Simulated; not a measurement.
YB₃C₃ in space group Pm-3n (No. 223; Y on 2a, B on 6d, C on 6c) under volume change, r²SCAN (plane waves, PAW), scaled uniformly.

| V (Å³/atom) | E − E(relaxed) (meV/atom) | P (GPa) | gap on the k-mesh (eV) |
|---|---|---|---|
| 7.194 | 60.8 | 29.52 | 0.43 |
| 7.431 | 25.7 | 18.23 | 0.41 |
| 7.668 | 6.1 | 8.47 | 0.38 |
| 7.906 | 0.0 | 0.00 | 0.36 |
| 8.143 | 5.6 | -7.34 | 0.34 |
| 8.380 | 21.3 | -13.71 | 0.32 |
| 8.617 | 45.7 | -19.23 | 0.30 |

**Question.** What does a third-order Birch–Murnaghan fit give for V₀, B₀ and B′?

**Answer.** V₀ = 7.91 Å³/atom, B₀ = 262 GPa, B′ = 3.7.

**Question.** How does the gap respond to pressure near equilibrium?

**Answer.** dE_g/d ln V ≈ -0.7 eV, so dE_g/dP = −(dE_g/d ln V)/B₀ ≈ 2.7 meV/GPa (for the gap sampled on this mesh).

The start of the workflow was typed in or built on a structure type; neither database checked (COD, Materials Project) lists it. Its standing as an ambient phase is unchecked. The cell was relaxed with r²SCAN under the symmetry of its start; whether a distortion lowers the energy is not shown. The run is not spin-polarised. Scalar-relativistic: spin–orbit coupling is off unless named, which matters more the heavier the elements.

Potentials: the earlier of the program's two PAW sets. The files were generated under PBE; for other functionals the program regenerates the frozen cores, and for LDA and PBEsol the local potential too.
